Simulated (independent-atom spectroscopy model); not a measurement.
# Angle-resolved photoemission from 0.42 nm ZrO₂ on Si

Simulated: angle-resolved photoelectron peak ratio of a uniform film on a substrate, with effective attenuation lengths from TPP-2M inelastic mean free paths (nominal band gaps) corrected for elastic scattering by the single-scattering albedo, Dirac-Hartree-Slater cross sections, magic-angle geometry in the dipole approximation. Angles are from the surface normal. Film ZrO₂ (5.33 g/cm³) on Si (2.33 g/cm³), photon energy 9251.7 eV, peaks Zr 2s (film) and Si 1s (substrate).

Attenuation lengths: 8.77 nm for the film peak in the film, 9.57 nm for the substrate peak in the film and 12.1 nm in the substrate.

The ratio is R = R∞·[1 − exp(−d/(L_f cos θ))]/exp(−d/(L_s cos θ)), with L_f and L_s the first two lengths and R∞ = 0.9430 the ratio of the bulk signals, which holds the third.

```
emission angle (°)  film/substrate ratio
                 0                0.0461
                10                0.0468
                20                0.0491
                30                0.0534
                40                0.0605
                45                0.0657
                50                0.0725
                55                0.0815
```
